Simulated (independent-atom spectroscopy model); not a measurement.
Angle-resolved photoemission from 1.3 nm NiO on MgO

Simulated: angle-resolved photoelectron peak ratio of a uniform film on a substrate, with effective attenuation lengths from TPP-2M inelastic mean free paths (nominal band gaps) corrected for elastic scattering by the single-scattering albedo, Dirac-Hartree-Slater cross sections, magic-angle geometry in the dipole approximation. Angles are from the surface normal. Film NiO (5.97 g/cm³) on MgO (3.58 g/cm³), photon energy 5414.7 eV, peaks Ni 2s (film) and Mg 1s (substrate).

Attenuation lengths: 5.80 nm for the film peak in the film, 5.45 nm for the substrate peak in the film and 7.19 nm in the substrate.

The ratio is R = R∞·[1 − exp(−d/(L_f cos θ))]/exp(−d/(L_s cos θ)), with L_f and L_s the first two lengths and R∞ = 0.8508 the ratio of the bulk signals, which holds the third.

```
emission angle (°)  film/substrate ratio
                 0                 0.217
                10                 0.221
                20                 0.233
                30                 0.256
                40                 0.295
                45                 0.324
                50                 0.363
                55                 0.417
```
